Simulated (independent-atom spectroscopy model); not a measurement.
**Angle-resolved photoemission from 1.3 nm SrTiO₃ on InP**

Simulated: angle-resolved photoelectron peak ratio of a uniform film on a substrate, with effective attenuation lengths from TPP-2M inelastic mean free paths (nominal band gaps) corrected for elastic scattering by the single-scattering albedo, Dirac-Hartree-Slater cross sections, magic-angle geometry in the dipole approximation. Angles are from the surface normal. Film SrTiO₃ (5.06 g/cm³) on InP (4.81 g/cm³), photon energy 1253.6 eV, peaks O 1s (film) and In 3d5/2 (substrate).

Attenuation lengths: 1.26 nm for the film peak in the film, 1.39 nm for the substrate peak in the film and 1.61 nm in the substrate.

The ratio is R = R∞·[1 − exp(−d/(L_f cos θ))]/exp(−d/(L_s cos θ)), with L_f and L_s the first two lengths and R∞ = 0.4306 the ratio of the bulk signals, which holds the third.

| emission angle (°) | film/substrate ratio |
| --- | --- |
| 0 | 0.708 |
| 10 | 0.725 |
| 20 | 0.778 |
| 30 | 0.885 |
| 40 | 1.08 |
| 45 | 1.24 |
| 50 | 1.48 |
| 55 | 1.84 |
